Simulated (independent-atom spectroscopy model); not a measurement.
X-ray reflectivity of Nb₂O₅ / InP

Model calculation of the specular X-ray reflectivity by Parratt recursion with Névot-Croce roughness and Henke factors; no beam divergence or background; θ is the grazing angle of incidence, not 2θ. Photon energy 8047.8 eV; layers from the top.

```
layer  density (g/cm³)  thickness (nm)  roughness of its top (nm)
Nb₂O₅             4.52            23.5                       0.44
  InP             4.81       substrate                       0.81
```

```tsv
θ (°)	log₁₀ R
0.09	-0.01
0.13	-0.02
0.17	-0.03
0.21	-0.04
0.25	-0.06
0.29	-0.16
0.33	-0.90
0.37	-1.17
0.41	-1.53
0.45	-1.76
0.49	-1.89
0.53	-2.08
0.57	-2.30
0.61	-2.42
0.65	-2.51
0.69	-2.64
0.73	-2.81
0.77	-2.92
0.81	-2.98
0.85	-3.07
0.89	-3.21
0.93	-3.32
0.97	-3.38
1.01	-3.44
1.05	-3.54
1.09	-3.65
1.13	-3.73
1.17	-3.78
1.21	-3.85
1.25	-3.95
1.29	-4.04
1.33	-4.09
1.37	-4.14
1.41	-4.22
1.45	-4.31
1.49	-4.38
1.53	-4.43
1.57	-4.49
1.61	-4.57
1.65	-4.64
1.69	-4.70
1.73	-4.75
1.77	-4.82
1.81	-4.90
1.85	-4.96
1.89	-5.02
1.93	-5.07
1.97	-5.14
2.01	-5.21
2.05	-5.27
```

The reflectivity stays below one half from 0.33° on. Away from its ends the grid shows no minima deeper than 0.02 in log₁₀ R, and log₁₀ R is -5.3 at 2.05°.
